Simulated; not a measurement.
One crystal and one scan (energy against volume) at two levels, PBE (plane waves to 420 eV, PAW, scalar-relativistic) and r2SCAN (plane waves to 500 eV, PAW, scalar-relativistic), each from its own relaxed cell and on its own mesh. The cell shown is that of PBE.

Mg$_{2}$Ge (anti-fluorite)

```
Mg2Ge
1.0
    0.00000     3.21062     3.21062
    3.21062     0.00000     3.21062
    3.21062     3.21062     0.00000
Ge Mg
1 2
Direct
  0.00000   0.00000   0.00000
  0.25000   0.25000   0.25000
  0.75000   0.75000   0.75000
```

Equation-of-state scan: isotropic scaling of the cell above, V₀ being its volume. Symmetry pins the atoms to their sites.

Energies are smeared free energies. Mg2Ge was relaxed with its symmetry unable to fall. Both scans cover V/V₀ from 0.940 to 1.060.

ΔE (meV/atom), each from the relaxed starting cell of its own level:

| V/V₀ | PBE | r2SCAN |
|---|---|---|
| 0.940 | 13.7 | 14.9 |
| 0.950 | 9.3 | 10.2 |
| 0.960 | 5.9 | withheld |
| 0.970 | 3.2 | 3.5 |
| 0.980 | 1.4 | 1.5 |
| 0.990 | 0.3 | 0.4 |
| 1.000 | 0.0 | 0.0 |
| 1.010 | 0.3 | 0.4 |
| 1.020 | 1.3 | 1.5 |
| 1.030 | 2.9 | 3.2 |
| 1.040 | 5.1 | 5.6 |
| 1.050 | 7.9 | 8.6 |
| 1.060 | 11.1 | 12.2 |

### Question
Estimate the r2SCAN value at 0.960 from the PBE value there and the ratio of the two levels in the two nearest given rows on that side of the minimum.

### Answer
At 0.950 and 0.970 the ratio r2SCAN/PBE averages 1.095, which gives 1.095 × 5.9 = 6.5 meV/atom. The calculation gives 6.4 meV/atom, +8.5 % against PBE.

(Under strain, the slope of the energy per volume gives the stress and its curvature an elastic modulus.)
